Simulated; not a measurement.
MnPd:
```yaml
crystal:
  lattice:
    - [3.88522, 0.00000, 0.00000]
    - [0.00000, 3.88522, 0.00000]
    - [0.00000, 0.00000, 3.66788]
  atoms:
    - { symbol: Mn, position: [0.00000, 0.00000, 0.00000] }
    - { symbol: Pd, position: [0.50000, 0.00000, 0.50000] }
    - { symbol: Mn, position: [0.50000, 0.50000, 0.00000] }
    - { symbol: Pd, position: [0.00000, 0.50000, 0.50000] }
```
The run is spin-polarised; directions of the spins, atom by atom: ↑ 0 ↓ 0.

Relaxed with PBEsol.

Problem. Map the electron localisation function on the plane through (0.000, 0.000, 0.000) spanned by u = [1, 0, 1] and v = [0, 1, 1] in lattice vectors, from DFT-PBEsol with PAW potentials.

Solution. x is the fraction of u, y of v (the angle between them is 62°; rows are the nearest grid lines); atoms in the plane: Mn at (0.00, 0.00), Pd at (0.50, 0.00), Mn at (0.50, 0.50), Pd at (0.00, 0.50).
```
y \ x   0.000  0.0741  0.185  0.259  0.370  0.444  0.556  0.630  0.741  0.815  0.926   1.00
------  -----  ------  -----  -----  -----  -----  -----  -----  -----  -----  -----  -----
1.00    0.904   0.758  0.156  0.260  0.511  0.399  0.399  0.511  0.260  0.156  0.758  0.904
0.926   0.758   0.749  0.204  0.242  0.325  0.531  0.455  0.528  0.237  0.223  0.425  0.758
0.852   0.280   0.401  0.178  0.235  0.260  0.312  0.503  0.452  0.219  0.282  0.151  0.280
0.778   0.213   0.158  0.189  0.292  0.273  0.269  0.252  0.242  0.228  0.246  0.265  0.213
0.704   0.258   0.270  0.317  0.246  0.161  0.156  0.239  0.272  0.233  0.230  0.305  0.258
0.630   0.511   0.325  0.303  0.184  0.388  0.518  0.203  0.197  0.228  0.343  0.528  0.511
0.556   0.399   0.531  0.247  0.205  0.518  0.823  0.645  0.203  0.255  0.370  0.455  0.399
0.444   0.399   0.455  0.370  0.255  0.203  0.645  0.823  0.518  0.205  0.247  0.531  0.399
0.370   0.511   0.528  0.343  0.228  0.197  0.203  0.518  0.388  0.184  0.303  0.325  0.511
0.296   0.258   0.305  0.230  0.233  0.272  0.239  0.156  0.161  0.246  0.317  0.270  0.258
0.222   0.213   0.265  0.246  0.228  0.242  0.252  0.269  0.273  0.292  0.189  0.158  0.213
0.148   0.280   0.151  0.282  0.219  0.452  0.503  0.312  0.260  0.235  0.178  0.401  0.280
0.0741  0.758   0.425  0.223  0.237  0.528  0.455  0.531  0.325  0.242  0.204  0.749  0.758
0.000   0.904   0.758  0.156  0.260  0.511  0.399  0.399  0.511  0.260  0.156  0.758  0.904
```

The density is the valence pseudo-density with augmentation charge, so density and ELF within about 1 Å of a nucleus are not all-electron values.

Space group P4/mmm (L1₀ or tetragonal B2). Its axis ratio c/a = 1.34 departs by over 6 % from that of the usual cell of this phase: another minimum, or an error of the functional. Symmetry was held in the PBEsol relaxation, as lowered by the spin order; whether a distortion lowers the energy is not shown. Magnetic state: antiferromagnetic, chosen from 5 collinear starts compared on coarse meshes (ties went to the first, and starts can fall back to one state), not a proven ground state.

Potentials: the later of the program's two PAW sets.
